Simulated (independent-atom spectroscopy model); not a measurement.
**Angle-resolved photoemission from 6.6 nm La on GaN**

Model calculation of the angle-resolved photoelectron peak ratio of a uniform film on a substrate, with effective attenuation lengths from TPP-2M inelastic mean free paths (nominal band gaps) corrected for elastic scattering by the single-scattering albedo, Dirac-Hartree-Slater cross sections, magic-angle geometry in the dipole approximation. Angles are from the surface normal. Film La (5.56 g/cm³) on GaN (6.15 g/cm³), photon energy 1253.6 eV, peaks La 3d5/2 (film) and Ga 3p3/2 (substrate).

Attenuation lengths: 0.889 nm for the film peak in the film, 1.94 nm for the substrate peak in the film and 1.76 nm in the substrate.

The ratio is R = R∞·[1 − exp(−d/(L_f cos θ))]/exp(−d/(L_s cos θ)), with L_f and L_s the first two lengths and R∞ = 3.748 the ratio of the bulk signals, which holds the third.

```tsv
emission angle (°)	film/substrate ratio
0	113
10	119
20	140
30	191
```
